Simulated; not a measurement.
# Contact densities of ZrZn against volume

```
Zr Zn
1.0
     3.32330    0.00000    0.00000
     0.00000    3.32330    0.00000
     0.00000    0.00000    3.32330
Zr Zn
1 1
Direct
  0.50000 0.50000 0.50000
  0.00000 0.00000 0.00000
```

Atom numbers follow the list: Zr1, Zn2.

The cell is the one relaxed in the Materials Project (mp-570276), not relaxed further here; entries there can be hypothetical.

These are results of an electronic-structure code, DFT, LDA, all-electron PAW with datasets made for the crystal, scalar-relativistic, not measurements.

Sampling and basis: a Γ-centred 10×10×10 k mesh, Fermi–Dirac smearing of 0.05 eV, cutoff 240 eV (chosen by the program for this cell), no spin polarisation.

The contact density is the mean electron density over the nuclear volume; its changes set Mössbauer isomer shifts. Changes below are taken from the unscaled cell, where it is 488434 e/Å³ at Zr1, 165833 e/Å³ at Zn2.

```
V/V(cell)  P (GPa)  Δρ(0) Zr1 (e/Å³)  Δρ(0) Zn2 (e/Å³)
   0.9405      0.4              1.12                 ?
   1.0000     -6.5              0.00              0.00
   1.0600    -11.5                 ?                 ?
```

Give the missing entry: row "1.0600", column "Δρ(0) Zn2 (e/Å³)".

-1.79.

What belongs in the row "1.0600", column "Δρ(0) Zr1 (e/Å³)"?

-1.01.

Fill in "Δρ(0) Zn2 (e/Å³)" for the row "0.9405".

2.15.

The datasets are made afresh for each cell, so very small changes are uncertain.

Run times: 3 timed runs behind this (inputs of 2 atoms) took 7.7 to 12 s of wall time each, on one thread (processor not recorded). Launch command: `dft run input.yaml --threads 1 --pin off --max-ram 2048MiB --backend cpu --events-out ev --progress --plain --runs-dir out`. The program was a development build.
